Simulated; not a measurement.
SiB2Mo5:
```
CELL_PARAMETERS angstrom
     -3.01084     3.01084     5.54656
      3.01084    -3.01084     5.54656
      3.01084     3.01084    -5.54656
ATOMIC_POSITIONS crystal
  Si 0.75000 0.75000 0.00000
  Si 0.25000 0.25000 0.00000
  B  0.37994 0.87994 0.25988
  B  0.62006 0.12006 0.74012
  B  0.87994 0.62006 0.50000
  B  0.12006 0.37994 0.50000
  Mo 0.00000 0.00000 0.00000
  Mo 0.50000 0.50000 0.00000
  Mo 0.80384 0.97404 0.50000
  Mo 0.19616 0.02596 0.50000
  Mo 0.97404 0.47404 0.17021
  Mo 0.02596 0.52596 0.82979
  Mo 0.47404 0.30384 0.50000
  Mo 0.52596 0.69616 0.50000
  Mo 0.30384 0.80384 0.82979
  Mo 0.69616 0.19616 0.17021
```

Relaxed with r²SCAN. Special points in fractions of this cell's reciprocal vectors: Γ (0.000, 0.000, 0.000); X (0.000, 0.000, 0.500); P (0.250, 0.250, 0.250); N (0.000, 0.500, 0.000); M (0.500, 0.500, -0.500); S (0.324, 0.676, -0.324); S0 (-0.324, 0.324, 0.324); R (-0.147, 0.147, 0.500); G (0.500, 0.500, -0.147).

List the band energies nearest the Fermi level at these points for plane-wave PAW r²SCAN with spin–orbit coupling.

In eV from the Fermi level; about four levels below and three above (degenerate sets whole), none deeper than 8.9 eV; points with the same levels are listed once.

```csv
k,below,above
Γ,-0.39 -0.39 -0.29 -0.29,0.43 0.43 0.49 0.49
X,-0.73 -0.73 -0.26 -0.26,0.29 0.29 0.38 0.38
P,-0.30 -0.30 -0.30 -0.30,0.01 0.01 0.01 0.01
N,0.00 0.00 0.00 0.00,0.26 0.26 0.26 0.26
M,-0.36 -0.36 -0.20 -0.20,0.04 0.04 0.04 0.04
S,-0.16 -0.16 -0.09 -0.09,0.19 0.19 0.40 0.40
R,-0.35 -0.35 -0.06 -0.06,0.12 0.12 0.39 0.39
```

Space group I4/mcm. The first step of the workflow began from a Materials Project structure, measured or hypothetical; the Crystallography Open Database files this formula in space group No. 140, but the cells were not matched. Its standing as an ambient phase is unchecked. Symmetry was held in the r²SCAN relaxation; its stability against distortions is not shown here. The run is not spin-polarised.

Potentials: the later of the program's two PAW sets.
